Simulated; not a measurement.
Simulated powder pattern, Cu Kα, λ = 1.54184 Å (kinematic, ideal powder, no thermal factors, no anomalous dispersion; the 30 strongest lines at most, above 1 %, up to 2θ = 90°):

| 2θ (°) | d (Å) | I/Imax (%) |
|---|---|---|
| 12.79 | 6.920 | 19 |
| 22.25 | 3.996 | 22 |
| 25.75 | 3.460 | 54 |
| 31.98 | 2.798 | 76 |
| 34.28 | 2.616 | 100 |
| 37.01 | 2.429 | 2.2 |
| 39.31 | 2.292 | 60 |
| 45.40 | 1.998 | 6.2 |
| 47.36 | 1.919 | 8.8 |
| 49.48 | 1.842 | 43 |
| 54.89 | 1.673 | 6.8 |
| 56.61 | 1.626 | 13 |
| 58.10 | 1.588 | 12 |
| 60.52 | 1.530 | 12 |
| 61.39 | 1.510 | 12 |
| 65.31 | 1.429 | 2.0 |
| 66.33 | 1.409 | 36 |
| 66.87 | 1.399 | 6.5 |
| 67.70 | 1.384 | 6.3 |
| 69.40 | 1.354 | 21 |
| 70.74 | 1.332 | 3.9 |
| 71.44 | 1.321 | 23 |
| 72.24 | 1.308 | 3.4 |
| 76.67 | 1.243 | 3.0 |
| 78.80 | 1.215 | 2.4 |
| 79.74 | 1.203 | 4.5 |
| 80.24 | 1.196 | 3.5 |
| 84.05 | 1.152 | 8.4 |
| 85.31 | 1.138 | 4.8 |
| 88.82 | 1.102 | 7.2 |

The pattern belongs to a structure relaxed with the unnamed program at the LDA level (PAW).

The compound is Ge3N4.

Task: Give the crystal system and the lattice parameters.

Result: hexagonal, P6_3/m; a = 7.991 Å, c = 3.060 Å.

The cell was relaxed with LDA under the symmetry of its start; of distortions, only those at the zone centre were tested.

Potentials: the later of the program's two PAW sets.
